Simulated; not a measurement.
MnCuSe4:
```
MnCuSe4
1.0
    6.24688     0.00000     0.00000
    0.00000     6.25449     0.00000
   -0.03778     0.00000     6.25843
Mn Cu Se
2 2 8
Direct
  0.00000   0.50000   0.50000
  0.00000   0.00000   0.00000
  0.50000   0.50000   0.00000
  0.50000   0.00000   0.50000
  0.11618   0.89411   0.60586
  0.88382   0.10589   0.39414
  0.88382   0.39411   0.89414
  0.11618   0.60589   0.10586
  0.39649   0.11179   0.11101
  0.60351   0.88821   0.88899
  0.60351   0.61179   0.38899
  0.39649   0.38821   0.61101
```
The run started spin-polarised and ended in ferromagnetic order.

Relaxed with r²SCAN. Special points in fractions of this cell's reciprocal vectors: Γ (0.000, 0.000, 0.000); Z (0.000, 0.500, 0.000); D (0.000, 0.500, 0.500); B (0.000, 0.000, 0.500); A (-0.500, 0.000, 0.500); E (-0.500, 0.500, 0.500); C2 (-0.500, 0.500, 0.000); Y2 (-0.500, 0.000, 0.000).

**Question.** List the band energies nearest the Fermi level at these points for the unnamed program at the r²SCAN level (PAW).

**Answer.** In eV from the Fermi level; about four levels below and three above (degenerate sets whole), none deeper than 8.9 eV; points with the same levels are listed once.

```
k                             below                above
----  -----------------------------  -------------------
Γ ↑   -2.31 -2.31 -1.82 -1.64 -1.56       0.38 0.40 0.57
Z ↑         -0.88 -0.88 -0.31 -0.31  0.77 0.77 1.78 1.78
D ↑         -0.49 -0.49 -0.33 -0.33  1.82 1.82 1.89 1.89
B ↑         -0.89 -0.89 -0.32 -0.32  0.79 0.79 1.81 1.81
A ↑         -0.55 -0.55 -0.29 -0.29  1.77 1.77 1.94 1.94
E ↑         -0.59 -0.59 -0.44 -0.44  2.06 2.06 2.21 2.21
C2 ↑        -0.54 -0.54 -0.32 -0.32  1.82 1.82 1.93 1.93
Y2 ↑        -0.94 -0.78 -0.33 -0.24       0.65 0.81 1.70
Γ ↓         -1.97 -1.05 -0.70 -0.59       0.15 1.15 1.49
Z ↓         -0.81 -0.81 -0.49 -0.49  0.92 0.92 1.78 1.78
D ↓         -1.08 -1.08 -0.53 -0.53  0.68 0.68 1.63 1.63
B ↓         -0.82 -0.82 -0.46 -0.46  0.96 0.96 1.73 1.73
A ↓         -1.12 -1.12 -0.64 -0.64  0.96 0.96 1.25 1.25
E ↓         -1.67 -1.67 -1.08 -1.08  0.72 0.72 1.23 1.23
C2 ↓        -1.13 -1.13 -0.65 -0.65  0.96 0.96 1.23 1.23
Y2 ↓        -2.03 -1.20 -0.94 -0.47       0.63 0.85 1.05
```

Space group P2_1/c. The workflow started from a Materials Project entry (that database holds measured and hypothetical structures alike); the Crystallography Open Database copy checked does not list it. With Mn and Cu taken as one species the cell has the higher symmetry Pa-3, so it may be an ordered model of a mixed-site phase. Its standing as an ambient phase is unchecked. The r²SCAN relaxation kept the symmetry of its start; its stability against distortions is not shown here. Spin order of the final state: ferromagnetic, chosen from 2 collinear starts compared on coarse meshes (ties went to the first, and starts can fall back to one state), not a proven ground state. Other orbital occupations within this spin state were not tried. No Hubbard U is applied. For itinerant 3d metals, meta-GGAs of the SCAN family and hybrids are commonly reported to give too large moments. The compound may be a true metal, but semilocal functionals without U, or a wrong spin order, can also close a gap. Point labels and valley counts follow the cell and symmetry of the run, P2_1/c, lower than Pa-3. Scalar-relativistic: spin–orbit coupling is off unless named, which matters more the heavier the elements.

Potentials: the later of the program's two PAW sets.
